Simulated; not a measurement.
A run. Input:

Input:
```yaml
crystal:
  lattice:
    - [2.8920135889, 0.0, 0.0]
    - [-1.4460067944, 2.5045572361, 0.0]
    - [0.0, 0.0, 20.6662139254]
  atoms:
    - { symbol: Mo, position: [0.3333333333, 0.6666666667, 0.25] }
    - { symbol: Mo, position: [0.6666666667, 0.3333333333, 0.75] }
    - { symbol: N, position: [0.6666666667, 0.3333333333, 0.3101511608] }
    - { symbol: N, position: [0.3333333333, 0.6666666667, 0.8101511608] }
    - { symbol: N, position: [0.3333333333, 0.6666666667, 0.6898488392] }
    - { symbol: N, position: [0.6666666667, 0.3333333333, 0.1898488392] }
    - { symbol: Si, position: [0.6666666667, 0.3333333333, 0.3942958094] }
    - { symbol: Si, position: [0.3333333333, 0.6666666667, 0.8942958094] }
    - { symbol: Si, position: [0.3333333333, 0.6666666667, 0.6057041906] }
    - { symbol: Si, position: [0.6666666667, 0.3333333333, 0.1057041906] }
    - { symbol: N, position: [0.0, 0.0, 0.4189311927] }
    - { symbol: N, position: [0.0, 0.0, 0.9189311927] }
    - { symbol: N, position: [0.0, 0.0, 0.5810688073] }
    - { symbol: N, position: [0.0, 0.0, 0.0810688073] }
kpoints:
  mp_grid: { grid: [11, 11, 2] }
  band_path:
    path:
      - [[0.0, 0.0, 0.0], [0.5, 0.0, 0.0], [0.3333333333, 0.3333333333, 0.0], [0.0, 0.0, 0.0], [0.0, 0.0, 0.5], [0.5, 0.0, 0.5], [0.3333333333, 0.3333333333, 0.5], [0.0, 0.0, 0.5]]  # Γ-M-K-Γ-A-L-H-A
      - [[0.5, 0.0, 0.5], [0.5, 0.0, 0.0]]  # L-M
      - [[0.3333333333, 0.3333333333, 0.5], [0.3333333333, 0.3333333333, 0.0]]  # H-K
      - [VBM, CBM]
    npoints: 7
basis: { xc_grid: 2 }
hamiltonian:
  xc: pbe
  dispersion: d3bj
  pseudopotentials: { paw: { folder: ./paw }, kind: paw }
scf:
  n_extra_bands: 28
  convergence: { dr2_threshold: 0.0000000001 }
  occupations: { method: fixed }
checkpoint: { write: static.run }
output:
  forces: true
  stress: true
  eigenvalues: true
  cutoff_correction: 700 eV
  dos:
    e_range: [-15.0, 12.0]
    de: 0.05
    nscf_kmesh: { grid: [17, 17, 2] }
    projected: { site_lists: { cell: [Mo, N, Si] } }
```

Output (shortened):

```
Pseudopotential: Mo, paw, valence charge 14
Pseudopotential: N, paw, valence charge 5
Pseudopotential: Si, paw, valence charge 4
Functional definition: PBE
Crystal: 14 atoms, lattice volume = 149.690 Å³
Basis set: ecut = 420 eV, 2925 PW (Γ), exchange–correlation on 40×40×288 points (8 copies of the dense FFT grid, shifted against one another)
Bands: 70, of which v1, the nominal top of the filled ones, is band 42 counted from 1 (41 counted from 0)
Symmetry: 24 space group operations
Space group: P63/mmc (ITA 194), of the structure as read, at distance tolerance 5.3e-5 Å
k-points: 32 of 242
SCF iter   1: F=—  HF=-15554.593703 eV  |F-HF|=—  |Δ(HF+E_count)|=         —  Δρ=1.51e-1  dr2=3.81e1  ethr=3.10e-3  ⟨swp⟩=5.0  Hψ=8088  notcnv=0  defer=789
preconditioner: auto → none
SCF iter   2: F=—  HF=-15550.240366 eV  |F-HF|=—  |Δ(HF+E_count)|=    4.35e0  Δρ=1.37e-1  dr2=3.96e1  ethr=3.10e-3  ⟨swp⟩=3.3  Hψ=4935  notcnv=0  defer=771
SCF iter   3: F=—  HF=-15545.722448 eV  |F-HF|=—  |Δ(HF+E_count)|=    4.52e0  Δρ=5.02e-2  dr2=9.00e0  ethr=3.10e-3  ⟨swp⟩=3.1  Hψ=4258  notcnv=0  defer=779
SCF iter   4: F=—  HF=-15544.347097 eV  |F-HF|=—  |Δ(HF+E_count)|=    1.38e0  Δρ=2.64e-2  dr2=8.15e-1  ethr=3.10e-3  ⟨swp⟩=2.2  Hψ=2858  notcnv=0  defer=759
SCF iter   5: F=—  HF=-15544.310858 eV  |F-HF|=—  |Δ(HF+E_count)|=   3.62e-2  Δρ=1.24e-2  dr2=2.63e-1  ethr=9.71e-4  ⟨swp⟩=2.4  Hψ=3196  notcnv=0  defer=780
SCF iter   6: F=—  HF=-15544.273001 eV  |F-HF|=—  |Δ(HF+E_count)|=   3.79e-2  Δρ=3.92e-3  dr2=3.86e-2  ethr=3.13e-4  ⟨swp⟩=2.2  Hψ=2360  notcnv=0  defer=821
SCF iter   7: F=—  HF=-15544.266293 eV  |F-HF|=—  |Δ(HF+E_count)|=   6.71e-3  Δρ=7.27e-4  dr2=6.73e-4  ethr=4.59e-5  ⟨swp⟩=2.0  Hψ=2676  notcnv=0  defer=816
SCF iter   8: F=—  HF=-15544.266276 eV  |F-HF|=—  |Δ(HF+E_count)|=   1.67e-5  Δρ=2.41e-4  dr2=1.44e-4  ethr=8.01e-7  ⟨swp⟩=2.0  Hψ=2972  notcnv=0  defer=828
SCF iter  13: F=-15544.266094 eV  HF=-15544.266094 eV  |F-HF|=5.46e-11  |Δ(HF+E_count)|=  3.24e-10  Δρ=1.33e-7  dr2=5.94e-11  ethr=1.00e-12  ⟨swp⟩=14.3  Hψ=16067  notcnv=0
SCF 1 converged in 13 iterations: F = -15544.266094 eV  dr2 = 5.94e-11
NSCF: frozen V_eff on 28 k-points
NSCF: frozen V_eff on 28 k-points
NSCF: frozen V_eff on 16 k-points
NSCF: frozen V_eff on 6 k-points
NSCF: frozen V_eff on 11 k-points
NSCF: frozen V_eff on 11 k-points
NSCF: frozen V_eff on 7 k-points
NSCF: frozen V_eff on 8 k-points
NSCF: frozen V_eff on 5 k-points
NSCF: frozen V_eff on 1 k-points
NSCF: frozen V_eff on 5 k-points
NSCF: frozen V_eff on 1 k-points
NSCF: frozen V_eff on 74 k-points
NSCF: frozen V_eff on 66 k-points
SCF converged after 13 iterations
Free energy (F): -15544.266094 eV
Harris-Foulkes:  -15544.266094 eV  (|F-HF|=5.46e-11)
Internal energy: -15544.266094 eV  (E = F + TS)
E sigma→0 (E₀):  -15544.266094 eV
Estimated correction to a cutoff of 700 eV: -0.028106 eV
Fermi energy:    11.346977 eV
--- Per-component energies (eV) ---
  E_band       = -230.825968
  E_kinetic    = 2075.972317
  E_local      = -8187.225496  (includes V_loc(G=0)·N_el)
  E_nonlocal   = 656.574159
  E_hartree    = 3479.373462
  E_xc         = -1064.313026
  E_vxc        = -1247.341637  (∫ρ·V_xc dr)
  E_paw        = -9494.581968  (= ΣΔE_a)
  E_vpaw       = -487.559050  (= ΣTr[D̂ρ^β])
  E_aug_tail   = 0.007286  (compensation charges beyond the density's cutoff)
  E_ewald      = -3005.942921
  E_disp       = -4.129906  (pairwise vdW)
  E_smearing   =  0.000000  (= −TS)
  E_closure    =  0.000000  (closes the sum)
  Σ components = -15544.266094   (vs F -15544.266094, Δ=0.00e0)
  [band-id]    e_kinetic+e_local+e_nonlocal+2·e_hartree+e_vxc+e_vpaw+e_augmentation_tail = -230.825498   (vs E_band -230.825968, Δ=4.69e-4)
--- Forces (eV/Å), atoms counted from 1 ---
  atom   1  Mo     0.00000000     0.00000000     0.00000000
  atom   2  Mo     0.00000000     0.00000000     0.00000000
  atom   3  N      0.00000000     0.00000000    -0.00131277
  atom   4  N      0.00000000     0.00000000    -0.00131277
  atom   5  N      0.00000000     0.00000000     0.00131277
  atom   6  N      0.00000000     0.00000000     0.00131277
  atom   7  Si     0.00000000     0.00000000     0.00129026
  atom   8  Si     0.00000000     0.00000000     0.00129026
  atom   9  Si     0.00000000     0.00000000    -0.00129026
  atom  10  Si     0.00000000     0.00000000    -0.00129026
  atom  11  N      0.00000000     0.00000000    -0.00012382
  atom  12  N      0.00000000     0.00000000    -0.00012382
  atom  13  N      0.00000000     0.00000000     0.00012382
  atom  14  N      0.00000000     0.00000000     0.00012382
  max |Σ_I F_I| component: 1.67e-16 eV/Å
--- Stress (GPa, compression-positive) ---
        0.001458       0.000000       0.000000
        0.000000       0.001458       0.000000
        0.000000       0.000000       0.010528
  P = ⅓ Tr σ = 0.0045 GPa (0.045 kbar)
--- Band table (eV; the first three rows and the last of 32) ---
  k-point 0: bands = ["-50.0914", "-50.0914", "-24.2102", "-24.2102", "-23.7770", "-23.7770", "-23.7770", "-23.7770", "-7.6030", "-7.5574", "-7.5043", "-7.4531", "-4.8623", "-4.8377", "-3.5042", "-3.4771", "2.5557", "2.6476", "5.0958", "5.5127", "6.8879", …
  k-point 1: bands = ["-50.0914", "-50.0914", "-24.2102", "-24.2102", "-23.7770", "-23.7770", "-23.7770", "-23.7770", "-7.5856", "-7.5856", "-7.4733", "-7.4733", "-4.8501", "-4.8501", "-3.4905", "-3.4905", "2.6003", "2.6003", "5.2805", "5.2805", "7.0958", …
  k-point 2: bands = ["-50.0814", "-50.0814", "-24.1941", "-24.1941", "-23.8571", "-23.8570", "-23.7941", "-23.7941", "-7.4650", "-7.4196", "-7.3725", "-7.3219", "-4.7446", "-4.7207", "-3.4912", "-3.4655", "2.6932", "2.7804", "5.0808", "5.4381", "6.5394", …
  k-point 31: bands = ["-49.9497", "-49.9497", "-24.5462", "-24.5462", "-24.3200", "-24.3200", "-23.9798", "-23.9798", "-4.5770", "-4.5770", "-4.5353", "-4.5353", "-3.6771", "-3.6771", "-3.5202", "-3.5202", "1.9896", "1.9896", "2.1504", "2.1504", "3.2238", …
```

Cost: around 110 core-seconds (rough) on shared cores.

Space group P6_3/mmc. The start of the workflow was typed in or built on a structure type; neither database checked (COD, Materials Project) lists it. Its standing as an ambient phase is unchecked. The cell was relaxed with PBE+D3(BJ) under the symmetry of its start; its stability against distortions is not shown here. The run is not spin-polarised. Scalar-relativistic: spin–orbit coupling is off unless named, which matters more the heavier the elements.

Potentials: the earlier of the program's two PAW sets.

The program is a plane-wave DFT code.
